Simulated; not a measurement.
Ti2CO2:
```
CELL_PARAMETERS angstrom
      3.01398     0.00000     0.00000
     -1.50699     2.61018     0.00000
      0.00000     0.00000    35.00000
ATOMIC_POSITIONS crystal
  O  0.33333 0.66667 0.43718
  Ti 0.66667 0.33333 0.46274
  C  0.00000 0.00000 0.50000
  Ti 0.33333 0.66667 0.53726
  O  0.66667 0.33333 0.56282
```
The layer is periodic in x and y and isolated along z.

Relaxed with r²SCAN+D4.

**Question.** Tabulate the total density of states from the unnamed program at the r²SCAN+D4 level (PAW).

**Answer.** States/eV per cell of 5 atoms, means over 0.25 eV bins, energy of the bin centre from the valence-band maximum.

```csv
E (eV),total
-7.90,0.00
-7.65,0.00
-7.40,0.00
-7.15,0.00
-6.90,0.00
-6.65,0.50
-6.40,1.07
-6.15,2.79
-5.90,5.89
-5.65,5.46
-5.40,2.96
-5.15,5.18
-4.90,10.03
-4.65,6.01
-4.40,6.69
-4.15,1.44
-3.90,0.00
-3.65,1.27
-3.40,1.97
-3.15,2.33
-2.90,2.23
-2.65,1.78
-2.40,2.02
-2.15,3.43
-1.90,2.46
-1.65,2.41
-1.40,1.26
-1.15,1.68
-0.90,0.51
-0.65,0.29
-0.40,0.21
-0.15,0.14
0.10,0.00
0.35,0.00
0.60,1.08
0.85,3.59
1.10,2.73
1.35,1.05
1.60,2.00
1.85,8.06
2.10,6.05
2.35,2.07
2.60,8.32
2.85,6.67
3.10,6.38
3.35,0.00
3.60,2.38
3.85,6.34
4.10,0.83
4.35,0.47
4.60,0.69
4.85,4.50
5.10,1.06
5.35,2.10
```

Space group P-3m1 (M2XT2 MXene (fcc sites)-type). The layer was typed in or built on a layer type; whether it exists free-standing was not checked. The cell was relaxed with r²SCAN+D4 under the symmetry of its start; its stability against distortions is not shown here. The run is not spin-polarised.

Potentials: the later of the program's two PAW sets.
